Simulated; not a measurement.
LiCl (rock salt, Fm-3m), PBEsol in a plane-wave PAW code. The conduction-band minimum lies at Γ, with 1 equivalent valley. Second derivatives d²E/dk² of the lowest band at one valley (eV·Å²), along Cartesian directions:

| direction | d²E/dk² |
|---|---|
| [100] | 16.53 |
| [010] | 16.53 |
| [001] | 16.53 |
| [110] | 16.52 |
| [101] | 16.52 |
| [011] | 16.52 |

### Question
Find the principal effective masses, the density-of-states mass and the conductivity mass.

### Answer
Off-diagonal terms follow from H_xy = H[110] − (H_xx + H_yy)/2, and m*/mₑ = 7.620 eV·Å² over each eigenvalue: 0.46, 0.46, 0.46. One valley's DOS mass (m₁m₂m₃)^(1/3) = 0.46, conductivity mass 3/(Σ 1/mᵢ) = 0.46 mₑ.

### Question
What effective density of states Nc follows at 300 K for parabolic valleys?

### Answer
Nc = 2.509e19 × 1 × (0.46)^(3/2) ≈ 7.8e18 cm⁻³.

The PBEsol relaxation kept the symmetry of its start.

Potentials: the earlier of the program's two PAW sets. The files were generated under PBE; for other functionals the program regenerates the frozen cores, and for LDA and PBEsol the local potential too.

Edges and masses are those of Kohn–Sham bands, whose gap is no quasiparticle gap.
